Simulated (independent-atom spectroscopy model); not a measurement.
**X-ray reflectivity of TiO₂ / Ga₂O₃ / La / Si**

Model calculation of the specular X-ray reflectivity by Parratt recursion with Névot-Croce roughness and Henke factors; no beam divergence or background; θ is the grazing angle of incidence, not 2θ. Photon energy 8047.8 eV; layers from the top.

| layer | density (g/cm³) | thickness (nm) | roughness of its top (nm) |
| --- | --- | --- | --- |
| TiO₂ | 3.83 | 5.57 | 0.48 |
| Ga₂O₃ | 5.75 | 9.32 | 0.88 |
| La | 6.11 | 32.5 | 0.38 |
| Si | 2.33 | substrate | 0.32 |

(θ (°), log₁₀ R): (0.070, -0.01), (0.090, -0.01), (0.110, -0.02), (0.130, -0.02), (0.150, -0.02), (0.170, -0.03), (0.190, -0.03), (0.210, -0.04), (0.230, -0.04), (0.250, -0.05), (0.270, -0.07), (0.290, -0.09), (0.310, -0.15), (0.330, -0.32), (0.350, -0.65), (0.370, -1.21), (0.390, -1.99), (0.410, -2.40), (0.430, -3.01), (0.450, -2.05), (0.470, -2.11), (0.490, -2.57), (0.510, -2.27), (0.530, -2.17), (0.550, -2.60), (0.570, -3.32), (0.590, -2.58), (0.610, -2.54), (0.630, -3.03), (0.650, -2.84), (0.670, -2.39), (0.690, -2.35), (0.710, -2.63), (0.730, -2.82), (0.750, -2.54), (0.770, -2.45), (0.790, -2.66), (0.810, -3.17), (0.830, -3.12), (0.850, -2.86)

The reflectivity stays below one half from 0.33° on. Away from its ends the grid shows 6 minima deeper than 0.02 in log₁₀ R, and log₁₀ R is -2.9 at 0.85°.
